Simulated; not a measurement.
Input:

TaTe:
Space group Pm-3m (No. 221); a = 3.3774 Å, b = 3.3774 Å, c = 3.3774 Å, α = 90.00°, β = 90.00°, γ = 90.00°

| atom | site | symmetry | x | y | z |
|---|---|---|---|---|---|
| Ta | 1a | m-3m | 0.0000 | 0.0000 | 0.0000 |
| Te | 1b | m-3m | 0.5000 | 0.5000 | 0.5000 |

This is the PBEsol-relaxed structure.

### Question
All from PBEsol in a plane-wave PAW code, unless another level is named. Give the electronic character.

### Answer
metallic (no gap).

### Question
Next, the density of states at the Fermi level?

### Answer
1.1 states/eV per atom (mean over ±0.08 eV).

### Question
Next, the formation energy from the elements (no fitted shifts)?

### Answer
9.4 kJ/mol of atoms.

### Question
And the gap with spin–orbit coupling?

### Answer
none (metallic).

The start of the workflow was typed in or built on a structure type; neither database checked (COD, Materials Project) lists it. Whether it is the stable phase at ambient conditions was not checked. The PBEsol relaxation kept the symmetry of its start; of distortions, only those at the zone centre were tested. No spin polarisation was allowed. With an odd number of electrons in the cell and no spin polarisation, the count alone makes it a metal. The references are the lowest solids computed at this level, not always the standard phases. Spin–orbit coupling is left out wherever it is not named.

Potentials: the earlier of the program's two PAW sets. The files were generated under PBE; for other functionals the program regenerates the frozen cores, and for LDA and PBEsol the local potential too.
